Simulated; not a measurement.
Ca:
```
CELL_PARAMETERS angstrom
     -2.21567     2.21567     2.20569
      2.21567    -2.21567     2.20569
      2.21567     2.21567    -2.20569
ATOMIC_POSITIONS crystal
  Ca 0.50000 0.50000 0.00000
```

Relaxed with r²SCAN. Special points in fractions of this cell's reciprocal vectors: Γ (0.000, 0.000, 0.000); X (0.000, 0.000, 0.500); M (-0.500, 0.500, 0.500); Z (0.498, 0.498, -0.498); Z0 (-0.498, 0.502, 0.498); P (0.250, 0.250, 0.250); N (0.000, 0.500, 0.000).

Problem. List the band energies nearest the Fermi level at these points for r²SCAN (plane waves, PAW).

Solution. In eV from the Fermi level; about four levels below and three above (degenerate sets whole), none deeper than 8.9 eV; points with the same levels are listed once.

```csv
k,below,above
Γ,-4.29,2.59 2.62 2.62
X,-0.87 -0.18,1.60 3.57 3.95
M,–,0.15 0.16 4.03 4.03
P,–,0.38 0.38 0.38
N,-0.86 -0.17,1.57 3.59 3.96
```

Space group I4/mmm (nearly bcc (W type)). The workflow started from a Materials Project entry (that database holds measured and hypothetical structures alike); the Crystallography Open Database files this formula in space group No. 229, but the cells were not matched. It is not the phase usual at ambient conditions (space group No. 225). The cell lies within 0.08 Å of space group Im-3m (bcc (W type)), so the lower symmetry may be a remainder of the relaxation. The cell was relaxed with r²SCAN under the symmetry of its start; its stability against distortions is not shown here.

Potentials: the later of the program's two PAW sets.
